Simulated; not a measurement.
**Question.** Each is relaxed and computed with an electronic-structure code at the PBEsol level (PAW). Which is the only metal?
A) YSi2, MoSi2 or CaC2 type
B) Si3N4, Fd-3m (Si on 16c, Si on 8b, N on 32e)
C) SiO2, P4_12_12 (Si on 4a, O on 8b)
D) SiC, Pnma (Si on 4c, C on 4c)

**Answer.** A, YSi2, MoSi2 or CaC2 type. YSi2: metal; SiO2: gap 5.57 eV (direct); SiC: gap 2.49 eV (indirect); Si3N4: gap 3.29 eV (indirect). Constructed cells (a structure type filled with these elements, in neither database checked): YSi2, MoSi2 or CaC2 type. Typed or built starts, not in the databases checked: SiC, Pnma (Si on 4c, C on 4c). Not the usual ambient phase: Si3N4, Fd-3m (the high-pressure spinel); SiO2, P4_12_12 (α-cristobalite, metastable against quartz); SiC, Pnma (Si on 4c, C on 4c). All cells were relaxed under the symmetry of their starts (and spin orders); stability against distortions was not tested throughout. Rows with no word on spin ran without spin polarisation. Spin–orbit coupling is left out wherever it is not named.

Potentials: the later of the program's two PAW sets.
